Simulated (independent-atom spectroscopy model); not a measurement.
## X-ray reflectivity of Zr / MgF₂ / Si

Simulated: specular X-ray reflectivity by Parratt recursion with Névot-Croce roughness and Henke factors; no beam divergence or background; θ is the grazing angle of incidence, not 2θ. Photon energy 6930.3 eV; layers from the top.

```
layer  density (g/cm³)  thickness (nm)  roughness of its top (nm)
   Zr             6.15            36.1                       0.88
 MgF₂             2.88            5.43                       0.49
   Si             2.33       substrate                       0.82
```

```
θ (°)  log₁₀ R
 0.08    -0.01
 0.11    -0.02
 0.14    -0.03
 0.17    -0.03
  0.2    -0.04
 0.23    -0.05
 0.26    -0.06
 0.29    -0.07
 0.32    -0.09
 0.35    -0.13
 0.38    -0.23
 0.41    -0.66
 0.44    -0.78
 0.47    -1.23
  0.5    -1.40
 0.53    -1.31
 0.56    -1.72
 0.59    -2.06
 0.62    -1.76
 0.65    -1.86
 0.68    -2.43
 0.71    -2.48
 0.74    -2.14
 0.77    -2.26
  0.8    -2.92
 0.83    -2.95
 0.86    -2.50
 0.89    -2.57
 0.92    -3.18
 0.95    -3.55
 0.98    -2.89
 1.01    -2.85
 1.04    -3.29
 1.07    -4.31
  1.1    -3.37
 1.13    -3.15
 1.16    -3.40
 1.19    -4.34
 1.22    -4.04
 1.25    -3.54
```

The reflectivity stays below one half from 0.41° on. Away from its ends the grid shows 7 minima deeper than 0.02 in log₁₀ R, and log₁₀ R is -3.5 at 1.25°.
